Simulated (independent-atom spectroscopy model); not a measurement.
# X-ray reflectivity of Ru / La₂O₃ / Rh / Si

Calculated: specular X-ray reflectivity by Parratt recursion with Névot-Croce roughness and Henke factors; no beam divergence or background; θ is the grazing angle of incidence, not 2θ. Photon energy 8047.8 eV; layers from the top.

```
layer  density (g/cm³)  thickness (nm)  roughness of its top (nm)
   Ru            11.68            4.17                       0.24
La₂O₃              5.6            12.4                       0.97
   Rh            11.84            13.4                        0.9
   Si             2.33       substrate                       0.97
```

```
θ (°)  log₁₀ R
 0.08    -0.01
 0.11    -0.02
 0.14    -0.02
 0.17    -0.03
  0.2    -0.04
 0.23    -0.05
 0.26    -0.06
 0.29    -0.08
 0.32    -0.13
 0.35    -0.26
 0.38    -0.73
 0.41    -0.29
 0.44    -0.24
 0.47    -0.39
  0.5    -1.12
 0.53    -1.03
 0.56    -0.89
 0.59    -1.08
 0.62    -0.98
 0.65    -0.92
 0.68    -1.11
 0.71    -1.62
 0.74    -1.94
 0.77    -1.71
  0.8    -1.76
 0.83    -2.01
 0.86    -2.02
 0.89    -1.88
 0.92    -1.95
 0.95    -2.31
 0.98    -3.07
 1.01    -2.90
 1.04    -2.61
 1.07    -2.68
  1.1    -2.88
 1.13    -2.84
 1.16    -2.73
 1.19    -2.83
 1.22    -3.19
 1.25    -3.46
 1.28    -3.13
 1.31    -2.95
 1.34    -2.97
 1.37    -3.10
  1.4    -3.16
 1.43    -3.13
 1.46    -3.18
 1.49    -3.32
 1.52    -3.45
 1.55    -3.40
```

The reflectivity stays below one half from 0.47° on. Away from its ends the grid shows 10 minima deeper than 0.02 in log₁₀ R, and log₁₀ R is -3.4 at 1.55°.
